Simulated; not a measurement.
Y started on an In site next to an In vacancy in zincblende InP, 63 atoms, charge +1

All numbers below come from DFT, PBEsol, PAW, plane waves.

Command:

```sh
dft run in.yaml --threads 4 --pin off --max-ram 61750MiB --runs-dir r --events-out ev --progress --plain --backend cuda --devices 0, --max-vram 37GiB
```

The input less its lattice and atoms (starting moments on atoms near the defect: 4 μB in all):

```yaml
crystal:
  symmetry: { detect: false }
kpoints:
  mp_grid: { grid: [1, 1, 1], shift: [0.25, 0.25, 0.25] }
hamiltonian:
  xc: pbesol
total_charge: 1
magnetization:
  spin_polarized: true
scf:
  occupations: { method: fermi_dirac, width: 0.01 }
relax:
  f_tol: 0.03
  max_steps: 80
  escape_saddle: false
  adjacent_minimum: "off"
output:
  forces: true
  eigenvalues: true
  populations: true
  charged_corrections: { epsilon: 12.5 }
```

Start:

```
In Y P
1.0
    11.75602    0.00000    0.00000
     0.00000   11.75602    0.00000
     0.00000    0.00000   11.75602
In Y P
30 1 32
Direct
  0.99865 0.00368 0.99823
  0.00039 0.99850 0.50100
  0.00097 0.50038 0.99853
  0.00010 0.50069 0.50070
  0.50055 0.00264 0.00228
  0.50150 0.99901 0.50394
  0.49928 0.49504 0.00063
  0.25048 0.25362 0.00145
  0.25351 0.74794 0.99845
  0.25258 0.75269 0.50253
  0.75132 0.25020 0.99996
  0.74985 0.24685 0.50235
  0.74975 0.74929 0.00034
  0.74916 0.75041 0.50277
  0.24839 0.00002 0.24869
  0.24962 0.99893 0.75170
  0.24924 0.50134 0.24737
  0.25102 0.49993 0.74700
  0.75268 0.00110 0.25260
  0.74887 0.99978 0.74866
  0.75009 0.49832 0.24795
  0.75026 0.50136 0.75103
  0.99886 0.24963 0.25190
  0.00162 0.24832 0.74643
  0.00125 0.74844 0.25067
  0.00170 0.74986 0.75036
  0.50158 0.25038 0.25089
  0.50138 0.24970 0.75065
  0.50197 0.74887 0.24538
  0.50029 0.75151 0.74979
  0.49882 0.49913 0.49996
  0.12660 0.12585 0.12425
  0.12428 0.12494 0.62280
  0.12528 0.62564 0.12559
  0.12399 0.62571 0.62292
  0.62289 0.12405 0.12373
  0.62657 0.12512 0.62475
  0.62528 0.62596 0.12411
  0.62391 0.62338 0.62647
  0.37388 0.37514 0.12225
  0.37633 0.37244 0.62130
  0.37361 0.87836 0.12584
  0.37304 0.87222 0.62262
  0.87173 0.37456 0.12395
  0.87442 0.37374 0.62676
  0.87583 0.87636 0.12733
  0.87854 0.87324 0.62493
  0.37395 0.12581 0.37615
  0.37456 0.12401 0.87403
  0.37469 0.62697 0.37679
  0.37566 0.62491 0.87597
  0.87428 0.12964 0.37406
  0.87367 0.12504 0.87475
  0.87676 0.62452 0.37638
  0.87326 0.62307 0.87377
  0.12430 0.37601 0.37628
  0.12512 0.37444 0.87339
  0.12314 0.87248 0.38040
  0.12555 0.87440 0.87459
  0.62548 0.37246 0.37474
  0.62532 0.37111 0.87377
  0.62367 0.87208 0.37644
  0.62724 0.87699 0.87403
```

Steps:

```csv
step,energy less the first (eV),largest force component (eV/Å)
start,0.000,1.141
1,-0.844,0.412
2,-1.045,0.402
3,-1.193,0.282
4,-1.311,0.172
5,-1.450,0.290
6,-1.639,0.261
7,-1.644,0.302
8,-1.671,0.129
9,-1.679,0.037
10,-1.680,0.010
```

A structure on the way, about -1.45 eV from the start:

```xyz
63
Lattice="11.7560 0.0000 0.0000 0.0000 11.7560 0.0000 0.0000 0.0000 11.7560" Properties=species:S:1:pos:R:3 pbc="T T T"
In    0.0205    0.0186    0.0062
In    0.1755    0.1683    5.9054
In   11.7458    5.9110    0.0114
In    0.0695    5.8392    5.8827
In    5.9125   11.7412    0.0131
In    5.8428    0.0642    5.8843
In    5.8822    5.8760   11.7504
In    2.9443    2.9412    0.0322
In    2.9675    8.8045   11.7232
In    2.9465    8.8342    5.8718
In    8.8086    2.9613   11.7259
In    8.8380    2.9452    5.8718
In    8.8331    8.8280    0.0107
In    8.8253    8.8216    5.9252
In    2.9973    0.0514    2.9657
In    2.9812    0.0476    8.8267
In    2.9085    5.8616    2.9600
In    2.9888    5.7402    8.7541
In    8.8554    0.0165    2.9747
In    8.8273    0.0191    8.8035
In    8.8259    5.8904    2.9505
In    8.7958    5.9070    8.7953
In    0.0508    2.9926    2.9672
In    0.0532    2.9772    8.8239
In    0.0186    8.8493    2.9761
In    0.0247    8.8243    8.8010
In    5.8636    2.9055    2.9621
In    5.7457    2.9817    8.7531
In    5.8972    8.8243    2.9515
In    5.9116    8.7925    8.7948
Y     5.5016    5.5028    6.0093
P     1.4719    1.4706    1.4861
P     1.7613    1.7549    7.3444
P     1.4603    7.3795    1.4646
P     1.5101    7.3304    7.3482
P     7.3798    1.4560    1.4664
P     7.3372    1.5053    7.3472
P     7.3552    7.3514    1.4586
P     7.2616    7.2580    7.2495
P     4.4221    4.4191    1.4765
P     3.7288    3.7242    7.2340
P     4.4245   10.2788    1.4589
P     4.4225   10.2990    7.3480
P    10.2842    4.4221    1.4567
P    10.3032    4.4205    7.3483
P    10.3024   10.2973    1.4684
P    10.3658   10.3628    7.3181
P     4.3267    1.5750    4.4837
P     4.4336    1.4665   10.3331
P     4.4114    7.3584    4.3942
P     4.4116    7.3021   10.2293
P    10.3351    1.4928    4.4177
P    10.3135    1.4774   10.2629
P    10.3097    7.3463    4.4159
P    10.2824    7.3654   10.2594
P     1.5784    4.3231    4.4809
P     1.4698    4.4303   10.3322
P     1.4989   10.3315    4.4134
P     1.4784   10.3098   10.2659
P     7.3585    4.4094    4.3970
P     7.3079    4.4037   10.2291
P     7.3522   10.3092    4.4156
P     7.3679   10.2775   10.2624
```

End:

```xyz
63
Lattice="11.7560 0.0000 0.0000 0.0000 11.7560 0.0000 0.0000 0.0000 11.7560" Properties=species:S:1:pos:R:3 pbc="T T T"
In    0.0302    0.0264    0.0015
In    0.2130    0.2093    5.8669
In   11.7065    5.9642    0.0432
In    0.0581    5.8546    5.8664
In    5.9681   11.7028    0.0432
In    5.8584    0.0545    5.8664
In    5.8747    5.8708   11.7151
In    2.9594    2.9555    0.0795
In    2.9686    8.7951   11.6867
In    2.9793    8.8262    5.9000
In    8.7988    2.9648   11.6866
In    8.8300    2.9754    5.9000
In    8.8351    8.8313    0.0108
In    8.8100    8.8062    5.9196
In    3.0339    0.0575    2.9521
In    3.0331    0.0543    8.8728
In    2.9133    5.8928    2.9648
In    2.9013    5.6803    8.7482
In    8.8895    0.0278    2.9941
In    8.8430    0.0083    8.7893
In    8.7995    5.8926    2.9622
In    8.7515    5.9152    8.7590
In    0.0613    3.0302    2.9520
In    0.0581    3.0294    8.8730
In    0.0317    8.8857    2.9939
In    0.0122    8.8392    8.7894
In    5.8965    2.9096    2.9646
In    5.6840    2.8976    8.7482
In    5.8963    8.7957    2.9622
In    5.9190    8.7477    8.7590
Y     5.3752    5.3712    6.0363
P     1.4757    1.4719    1.4980
P     1.9086    1.9049    7.4476
P     1.4666    7.4109    1.4736
P     1.5000    7.3302    7.3424
P     7.4148    1.4628    1.4736
P     7.3341    1.4962    7.3424
P     7.3449    7.3411    1.4433
P     7.2071    7.2034    7.1717
P     4.4462    4.4425    1.4963
P     3.5477    3.5439    7.1343
P     4.4375   10.2515    1.4543
P     4.4451   10.3101    7.3582
P    10.2552    4.4337    1.4542
P    10.3139    4.4412    7.3582
P    10.3117   10.3080    1.4655
P    10.3873   10.3835    7.2783
P     4.3542    1.5867    4.4786
P     4.4596    1.4510   10.4137
P     4.4434    7.3236    4.4460
P     4.3885    7.2661   10.1779
P    10.3494    1.5489    4.4316
P    10.3249    1.4782   10.2453
P    10.3080    7.3586    4.4003
P    10.2586    7.3701   10.2325
P     1.5904    4.3504    4.4787
P     1.4549    4.4559   10.4138
P     1.5526   10.3455    4.4317
P     1.4821   10.3212   10.2453
P     7.3276    4.4396    4.4459
P     7.2698    4.3847   10.1778
P     7.3623   10.3041    4.4003
P     7.3739   10.2548   10.2326
```

The calculation finished and met its thresholds.

Time: 44 s of wall time on one NVIDIA H100 with 4 processor threads, on a host shared with other runs; peak host memory 1.8 GiB.

Q: How much energy did the relaxation gain, and which atom moved most?

A: 1.68 eV in 10 steps, from a start with small random displacements; atom 41 (P) moved 1.22 Å, the median atom 0.08 Å (drift of the whole cell removed).

The moment started at 4 μB and ended at 0.0 μB; no other spin state is shown. The program warned that the state may not be the lowest. The one k point has no symmetry partners, which can distort the end along one axis.
